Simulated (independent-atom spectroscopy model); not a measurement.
**Bi₂Rh₃S₂: electron backscattering and penetration**

Material: Bi₂Rh₃S₂, density 9.344 g/cm³ (from a DFT-relaxed cell). Monte Carlo simulation with 6000 electron tracks, free-atom Dirac elastic cross sections and the Joy-Luo stopping power; no straggling, secondaries or channelling.

Input settings:

```yaml
task: "sem"
elements: ["Bi", "Rh", "S"]
counts: [2, 3, 2]
density: 9.344   # g/cm^3
beam_energy: [15, 25, 50]   # keV
tilt: 60   # deg
```

Beam tilt 60° from the normal.

```tsv
beam (keV)	backscatter coefficient	mean exit energy / beam energy	depth holding 99 % of tracks (nm)	median deposition depth (nm)	radius holding 90 % of exits (nm)
15	0.58	0.81	590	150	340
25	0.60	0.82	1400	350	740
50	0.62	0.83	4200	1100	2200
```

Run: 1.8 s of CPU time on 1 thread of Intel(R) Xeon(R) Processor @ 2.60GHz (shared host), peak memory 0.87 GiB.
